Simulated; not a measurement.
A generated cell, not matched to a known phase here, of HfTe2: P4₂/mnm (No. 136), tP6, rutile type; a = b = 6.908 Å, c = 3.921 Å, α = β = γ = 90.00°; Hf 2a (0.000, 0.000, 0.000); Te 4f (0.296, 0.296, 0.000). The numbers are results of PBEsol (plane waves to 420 eV, PAW, scalar-relativistic), not measurements. Element references, the lowest calculated here: Te (P3₁21), Hf (P6₃/mmc).

Total energies (eV/atom, σ → 0; comparable only within this code, potentials and settings):

```
phase            E (eV/atom)
---------------  -----------
HfTe2 (P4₂/mnm)    -9800.995
Te (P3₁21)         -6901.513
Hf (P6₃/mmc)      -15598.026
```

Task: What is the formation energy of this P4₂/mnm form of HfTe2 from the elements?

Result: E_f = -9800.995 − [1 × (-15598.026) + 2 × (-6901.513)] / 3 = -0.64 eV/atom (-1.9 eV per formula unit).

A lower structure of this composition may exist. Known forms of HfTe2 include space group No. 164.

Static energies, no anion corrections, no zero-point energy. Values are rounded to 0.01 eV/atom. Not shown to be the ambient phase of their composition (a lower form may be missing, and a cell relaxed within its start's symmetry can be a saddle point): HfTe2 (P4₂/mnm). Spin-orbit coupling is missing from these energies, which matters for elements this heavy. The compounds carry no spin polarisation.
